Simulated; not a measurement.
A relaxed structure of GaAs. Space group P4/mmm (No. 123). Calculation: PBEsol (plane waves to 420 eV, PAW, scalar-relativistic).

```xyz
2
Lattice="2.6685 0.0000 0.0000 0.0000 2.6685 0.0000 0.0000 0.0000 5.3610" Properties=species:S:1:pos:R:3 pbc="T T T"
Ga     1.3342     1.3342     2.6805
As     1.3342     1.3342     0.0000
```

- Volume per atom: 19.09 Å³
- Band gap: zero (metallic)
- Density of states at the Fermi level: about 0.39 states/eV/atom (0.05 eV Fermi–Dirac broadening, 17×17×9 k-mesh)
- Shortest distances: Ga–Ga 2.67 Å; As–As 2.67 Å; As–Ga 2.68 Å
- k-mesh: 17×17×9

Band energies at high-symmetry points (eV from the Fermi level; labels of this space group; no spin-orbit coupling), from −5 eV up to 1.5 eV:

```
point                     energies
-----  ---------------------------
Γ                                –
X                -3.47 -2.78 -1.97
M       -3.47 -3.47 0.07 1.41 1.41
Z                       -1.03 0.23
R                            -3.19
A      -3.19 -3.19 -1.47 0.41 0.41
```

No spin polarisation in the result.

The run could not lose the symmetry of its start.

The first start was generated by placing the elements on the sites of a structure type. Materials Project lists a structure of GaAs in the same space group, P4/mmm (No. 123); the sites were not compared with it, nor with measured phases. Known forms of GaAs include space group No. 216.
